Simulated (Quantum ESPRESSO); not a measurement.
pw.x input (Quantum ESPRESSO 7.5; PBE, PseudoDojo standard norm-conserving files, scalar-relativistic):

```
&CONTROL
  calculation = 'scf'
  pseudo_dir = './pseudo'
  outdir = './out'
  tprnfor = .true.
  tstress = .true.
/
&SYSTEM
  ibrav = 0
  nat = 4
  ntyp = 3
  ecutwfc = 80.0
  ecutrho = 320.0
  occupations = 'smearing'
  smearing = 'fd'
  degauss = 0.002
  nbnd = 27
/
&ELECTRONS
  conv_thr = 4e-10
/
ATOMIC_SPECIES
Al 26.9815 Al.upf
In 114.8180 In.upf
Sb 121.7600 Sb.upf
CELL_PARAMETERS angstrom
  4.481100619000   0.000000000000   0.000000000000
  0.000000000000   4.481100619000   0.000000000000
  0.000000000000   0.000000000000   6.315087252000
ATOMIC_POSITIONS crystal
Al   0.000000000000   0.000000000000   0.000000000000
In   0.500000000000   0.500000000000   0.500000000000
Sb   0.000000000000   0.500000000000   0.233367065900
Sb   0.500000000000   0.000000000000   0.766632934100
K_POINTS automatic
6 6 4 0 0 0
```

End of the output:

```
     total energy              =    -501.30796348 Ry
     estimated scf accuracy    <          5.2E-09 Ry
     total energy              =    -501.30796348 Ry
     estimated scf accuracy    <          1.8E-09 Ry
[...]
     the Fermi energy is     7.3406 ev
!    total energy              =    -501.30796348 Ry
     estimated scf accuracy    <          3.3E-11 Ry
     smearing contrib. (-TS)   =      -0.00000003 Ry
     internal energy E=F+TS    =    -501.30796345 Ry
     The total energy is F=E-TS. E is the sum of the following terms:
     one-electron contribution =    -250.34914196 Ry
     hartree contribution      =     148.67487589 Ry
     xc contribution           =    -132.99823705 Ry
     ewald contribution        =    -266.63546032 Ry
     convergence has been achieved in  11 iterations
     Forces acting on atoms (cartesian axes, Ry/au):
     atom    1 type  1   force =     0.00000000    0.00000000    0.00000000
     atom    2 type  2   force =     0.00000000    0.00000000    0.00000000
     atom    3 type  3   force =     0.00000000    0.00000000   -0.00357520
     atom    4 type  3   force =     0.00000000    0.00000000    0.00357520
     Total force =     0.005056     Total SCF correction =     0.000046
     Computing stress (Cartesian axis) and pressure
          total   stress  (Ry/bohr**3)                   (kbar)     P=       19.87
   0.00013304   0.00000000   0.00000000           19.57        0.00        0.00
   0.00000000   0.00013304   0.00000000            0.00       19.57        0.00
   0.00000000   0.00000000   0.00013904            0.00        0.00       20.45
```
In a gapped system the printed Fermi energy is only some level inside the gap.

Spin-orbit coupling is not included.

Geometry relaxed with PBEsol.
